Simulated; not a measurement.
According to DFT-r²SCAN with PAW potentials, GaCo in the CsCl type structure (Pm-3m) relaxes to a = 2.850 Å. Its formation energy from the elements is -0.17 eV/atom, with no fitted shifts.

Electronic character: metallic (no gap). The magnetic state found is ferromagnetic. The net moment is 0.18 μB per atom.

The cell was relaxed with r²SCAN under the symmetry of its start. The final state is ferromagnetic, the only order run, not a proven ground state. The cell computed holds one magnetic atom, so no antiferromagnetic order was within reach. Other orbital occupations within this spin state were not tried. For itinerant 3d metals, meta-GGAs of the SCAN family and hybrids are commonly reported to give too large moments. The references are the lowest solids computed at this level, not always the standard phases. Spin–orbit coupling is left out wherever it is not named.

Potentials: the earlier of the program's two PAW sets. The files were generated under PBE; for other functionals the program regenerates the frozen cores, and for LDA and PBEsol the local potential too.
